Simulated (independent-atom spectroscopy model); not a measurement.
# X-ray reflectivity of Al₂O₃ / SiC

Model calculation of the specular X-ray reflectivity by Parratt recursion with Névot-Croce roughness and Henke factors; no beam divergence or background; θ is the grazing angle of incidence, not 2θ. Photon energy 10000 eV; layers from the top.

| layer | density (g/cm³) | thickness (nm) | roughness of its top (nm) |
| --- | --- | --- | --- |
| Al₂O₃ | 3.68 | 8.05 | 0.25 |
| SiC | 3.21 | substrate | 0.71 |

```tsv
θ (°)	log₁₀ R
0.1	0.00
0.15	-0.01
0.2	-0.02
0.25	-0.82
0.3	-1.30
0.35	-1.70
0.4	-2.08
0.45	-2.40
0.5	-2.63
0.55	-2.77
0.6	-2.88
0.65	-2.99
0.7	-3.12
0.75	-3.27
0.8	-3.44
0.85	-3.60
0.9	-3.73
0.95	-3.82
1	-3.88
1.05	-3.95
1.1	-4.02
1.15	-4.11
1.2	-4.22
1.25	-4.33
1.3	-4.42
1.35	-4.50
1.4	-4.57
1.45	-4.62
1.5	-4.68
1.55	-4.75
1.6	-4.82
1.65	-4.90
1.7	-4.98
1.75	-5.05
1.8	-5.11
1.85	-5.17
1.9	-5.22
1.95	-5.28
2	-5.34
2.05	-5.41
2.1	-5.47
2.15	-5.53
2.2	-5.59
2.25	-5.65
2.3	-5.70
2.35	-5.76
2.4	-5.81
2.45	-5.87
2.5	-5.93
2.55	-5.98
2.6	-6.04
2.65	-6.10
2.7	-6.15
2.75	-6.21
2.8	-6.26
2.85	-6.32
2.9	-6.37
2.95	-6.43
3	-6.48
3.05	-6.53
```

The reflectivity stays below one half from 0.25° on. Away from its ends the grid shows no minima deeper than 0.02 in log₁₀ R, and log₁₀ R is -6.5 at 3.05°.
